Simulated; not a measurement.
Two states of FeAs

```xyz
4
Lattice="5.2002 2.6001 2.6001 2.6001 5.2002 2.6001 2.6001 2.6001 5.2002" Properties=species:S:1:pos:R:3 pbc="T T T"
Fe    0.0000    0.0000    0.0000
Fe    5.2002    5.2002    5.2002
As    2.6001    2.6001    2.6001
As    7.8004    7.8004    7.8004
```

Level: LDA; 420 eV; 6×6×6 Γ-centred mesh; fermi-dirac occupations (width 0.1 eV); the program, fixed geometry.

State A: Fe1 up, Fe2 up (collinear spin). State B: Fe1 up, Fe2 down (collinear spin).

Task: Which state is lower, and how do they differ?

Result: State A is lower by 37.5 meV an atom at zero smearing; in free energy at this smearing B lies +40.2 meV an atom from A.

```json
{"state": "A", "free energy (meV/atom)": "0.0", "largest moment in a small sphere (μB)": "2.60", "net moment (μB/cell)": "5.29", "gap on mesh (eV)": "metal", "pressure (GPa)": "-17.5", "largest force (eV/Å)": "0.00"}
{"state": "B", "free energy (meV/atom)": "40.2", "largest moment in a small sphere (μB)": "2.60", "net moment (μB/cell)": "0.00", "gap on mesh (eV)": "metal", "pressure (GPa)": "-16.3", "largest force (eV/Å)": "0.00"}
```

Origin: a known structure type with other elements, at an estimated volume, so it need not be a known compound. Caveats: the k mesh is coarse if the cell is a metal; atoms or cell far from equilibrium.

Timing: of two timed runs behind this (inputs of 4 atoms), the shorter needed 44 s of wall time and the longer 46 s, on one thread (processor not recorded). The program was a development build.
